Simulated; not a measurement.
BeO (wurtzite, space group No. 186) under volume change, HSE06 (plane waves, PAW), shape and atoms relaxed at each volume.

| V (Å³/atom) | E − E(relaxed) (meV/atom) | P (GPa) | gap on the k-mesh (eV) |
|---|---|---|---|
| 6.197 | 45.2 | 25.50 | 10.75 |
| 6.401 | 19.1 | 15.74 | 10.35 |
| 6.605 | 4.5 | 7.28 | 9.98 |
| 6.810 | 0.0 | -0.05 | 9.64 |
| 7.014 | 4.2 | -6.43 | 9.31 |
| 7.218 | 16.0 | -11.97 | 9.00 |
| 7.422 | 34.5 | -16.79 | 8.69 |

Problem. What does a third-order Birch–Murnaghan fit give for V₀, B₀ and B′?

Solution. V₀ = 6.81 Å³/atom, B₀ = 228 GPa, B′ = 3.7.

Problem. How does the gap respond to pressure near equilibrium?

Solution. dE_g/d ln V ≈ -11.3 eV, so dE_g/dP = −(dE_g/d ln V)/B₀ ≈ 50 meV/GPa (for the gap sampled on this mesh).

Space group P6_3mc (wurtzite). The HSE06 relaxation kept the symmetry of its start.

Potentials: the later of the program's two PAW sets.
